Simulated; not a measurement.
The relaxed structure here is a generated cell of P: the first start was made by a random draw of sites in a space group, and the end was not matched to a known phase here, so it may be hypothetical. Known forms of P include space group No. 64.

The end point of a relaxation of P. Space group P6₃/mmc (No. 194). Method: r2SCAN (plane waves to 500 eV, PAW, scalar-relativistic).

```cif
data_P2
_chemical_formula_sum 'P2'
_space_group_name_H-M_alt 'P 1'
_space_group_IT_number 1
_cell_length_a 3.29902
_cell_length_b 3.29902
_cell_length_c 3.20087
_cell_angle_alpha 90.000
_cell_angle_beta 90.000
_cell_angle_gamma 120.000
loop_
_space_group_symop_operation_xyz
  'x, y, z'
loop_
_atom_site_label
_atom_site_type_symbol
_atom_site_fract_x
_atom_site_fract_y
_atom_site_fract_z
_atom_site_occupancy
P1 P 0.33333 0.66667 0.25000 1
P2 P 0.66667 0.33333 0.75000 1
```

| Property | Result |
|---|---|
| Volume per atom | 15.08 Å³ |
| Band gap | no gap (metallic) |
| Density of states at the Fermi level | about 0.38 states/eV/atom (0.05 eV Fermi–Dirac broadening, 16×16×15 k-mesh) |
| Shortest distances | P–P 2.49 Å |
| k-mesh | 16×16×15 |

Band energies at high-symmetry points (eV from the Fermi level; labels of this space group; no spin-orbit coupling), from −5 eV up to 2.4 eV:

| point | energies |
|---|---|
| Γ | -4.23 -3.35 -2.15 -2.15 2.15 2.15 |
| M | -4.51 -1.65 -1.41 1.12 |
| K | -0.04 -0.04 |
| A | 0.81 0.81 0.81 0.81 |
| L | -1.16 -1.16 |
| H | -4.27 -4.27 |

No spin polarisation in the result.

The run could not lose the symmetry of its start: the end is stationary, and may be a saddle point rather than a minimum.

All atoms sit on sites fixed by symmetry, so only the cell could relax.
